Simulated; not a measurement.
# How far is this CdIn2O2 from the hull?

These are results of DFT PBE, scalar-relativistic, plane waves, PAW, not measurements. All cells share a 420 eV cutoff and Γ-centred k meshes spaced at most about 0.3 Å⁻¹ (about 0.25 or finer for metals, 2π included). No spin polarisation.

Formation energies are uncorrected and refer to the elements' standard structures at the same level (O₂ as a molecule).

These are static total energies at zero pressure.

The competitors are the elements and 8 reference phases of this chemical system (from databases or known types: Cd3In, CdIn, CdIn2O4, CdIn3, CdO, CdO2, In2O3, InO2), relaxed at the same level; other known phases may be missing.

The candidate was reached from: random cell.

```cif
data_structure
_symmetry_space_group_name_H-M 'P 1'
_symmetry_Int_Tables_number 1
_cell_length_a 5.5396
_cell_length_b 5.5396
_cell_length_c 5.5396
_cell_angle_alpha 130.150
_cell_angle_beta 130.150
_cell_angle_gamma 73.167
_cell_volume 96.97
loop_
_atom_site_label
_atom_site_type_symbol
_atom_site_fract_x
_atom_site_fract_y
_atom_site_fract_z
_atom_site_occupancy
Cd1 Cd 0.00000 0.00000 0.00000 1
In1 In 0.75000 0.25000 0.50000 1
In2 In 0.25000 0.75000 0.50000 1
O1 O 0.50000 0.00000 0.50000 1
O2 O 0.00000 0.50000 0.50000 1
```

Problem. Where does it stand against these competitors?

Solution. Not stable. Its formation energy is -0.470 eV/atom. The lowest competing mixture at this composition is this:

```
phase     space group             source  share of atoms  ΔE_f (eV/atom)
   Cd               -            element          0.2000         -0.0060
   In               -            element          0.1333         -0.0017
In2O3  Ia-3 (No. 206)  Materials Project          0.6667          -1.556
```

The lowest database cells of Cd (-0.0060) and In (-0.0017) lie slightly below the reference, hence the non-zero entries.

The mixture lies at -1.039 eV/atom, and the candidate lies 0.57 eV/atom above it. The candidate matches no cell in the subsets of the Crystallography Open Database and the Materials Project at hand. A phase this far over the hull is unlikely to be made.
